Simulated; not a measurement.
CeTaN₃ (cubic perovskite, Pm-3m) at seven volumes, r²SCAN (plane waves, PAW), scaled uniformly. One row is withheld.

| V (Å³/atom) | P (GPa) |
|---|---|
| 11.970 | 26.66 |
| 12.364 | 16.39 |
| 12.759 | ? |
| 13.153 | 0.00 |
| 13.548 | -6.48 |
| 13.943 | -12.03 |
| 14.337 | -16.78 |

**Question.** Fit the shown pressures and predict the withheld one.

**Answer.** Third-order Birch–Murnaghan: P = (3/2)B₀(x^(7/2) − x^(5/2))[1 + (3/4)(B′ − 4)(x − 1)] with x = (V₀/V)^(2/3). Least squares on the six rows gives V₀ = 13.153 Å³/atom, B₀ = 232.7 GPa, B′ = 4.13. At V = 12.759, x = 1.0205 and P = 7.54 GPa. The run itself gave 7.57 GPa.

The start of the workflow was typed in or built on a structure type; neither database checked (COD, Materials Project) lists it. Whether it is the stable phase at ambient conditions was not checked. The r²SCAN relaxation kept the symmetry of its start; its stability against distortions is not shown here. The workflow began spin-polarised and lost its moments. The 4f shell is in the valence. No Hubbard U is applied. Scalar-relativistic: spin–orbit coupling is off unless named, which matters more the heavier the elements.

Potentials: the earlier of the program's two PAW sets. The files were generated under PBE; for other functionals the program regenerates the frozen cores, and for LDA and PBEsol the local potential too.
